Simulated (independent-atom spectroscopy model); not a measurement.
**X-ray reflectivity of Fe / LiNbO₃ / NbN / SrTiO₃**

Model calculation of the specular X-ray reflectivity by Parratt recursion with Névot-Croce roughness and Henke factors; no beam divergence or background; θ is the grazing angle of incidence, not 2θ. Photon energy 8047.8 eV; layers from the top.

```csv
layer,density (g/cm³),thickness (nm),roughness of its top (nm)
Fe,7.15,50.1,0.62
LiNbO₃,4.22,13.6,0.39
NbN,7.26,8.02,0.94
SrTiO₃,5.12,substrate,0.44
```

```csv
θ (°),log₁₀ R
0.06,-0.02
0.07,-0.02
0.08,-0.03
0.09,-0.03
0.1,-0.03
0.11,-0.04
0.12,-0.04
0.13,-0.04
0.14,-0.05
0.15,-0.05
0.16,-0.06
0.17,-0.06
0.18,-0.06
0.19,-0.07
0.2,-0.07
0.21,-0.08
0.22,-0.09
0.23,-0.09
0.24,-0.10
0.25,-0.11
0.26,-0.11
0.27,-0.12
0.28,-0.13
0.29,-0.15
0.3,-0.16
0.31,-0.18
0.32,-0.20
0.33,-0.22
0.34,-0.26
0.35,-0.31
0.36,-0.38
0.37,-0.47
0.38,-0.58
0.39,-0.69
0.4,-0.80
0.41,-0.87
0.42,-0.97
0.43,-1.06
0.44,-1.11
0.45,-1.18
0.46,-1.32
0.47,-1.37
0.48,-1.31
0.49,-1.33
0.5,-1.50
0.51,-1.74
0.52,-1.71
0.53,-1.55
0.54,-1.52
0.55,-1.66
0.56,-1.90
0.57,-2.03
0.58,-1.93
0.59,-1.85
0.6,-1.85
0.61,-1.93
0.62,-2.03
0.63,-2.13
0.64,-2.22
0.65,-2.25
```

The reflectivity stays below one half from 0.35° on. Away from its ends the grid shows 3 minima deeper than 0.02 in log₁₀ R, and log₁₀ R is -2.3 at 0.65°.
